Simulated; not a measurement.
Cl in space group P6/mmm (No. 191; Cl on 1a, Cl on 2d) at seven volumes, PBE in a plane-wave PAW code, shape and atoms relaxed at each. One row is withheld.

```csv
V (Å³/atom),P (GPa)
29.684,0.32
30.663,0.18
31.641,?
32.620,0.00
33.599,-0.04
34.577,-0.09
35.556,-0.12
```

Q: Fit the shown pressures and predict the withheld one.

A: P = (3/2)B₀(x^(7/2) − x^(5/2))[1 + (3/4)(B′ − 4)(x − 1)] with x = (V₀/V)^(2/3). Least squares on the six rows gives V₀ = 32.707 Å³/atom, B₀ = 2.1 GPa, B′ = 9.44. At V = 31.641, x = 1.0223 and P = 0.08 GPa. The run itself gave 0.09 GPa.

The cell is a constructed one: a structure type filled with these elements; neither database checked (COD, Materials Project) lists it. It is not the usual solid phase (space group No. 64). Symmetry was held in the PBE relaxation; its stability against distortions is not shown here. The substance is a gas or liquid at ambient conditions. This cell holds no Cl₂ molecules but straight chains of evenly spaced Cl atoms (about 2.31 Å apart along c), weakly bound to each other and computed without a dispersion correction: the cell and the soft elastic constants depend strongly on that.

Potentials: the later of the program's two PAW sets.
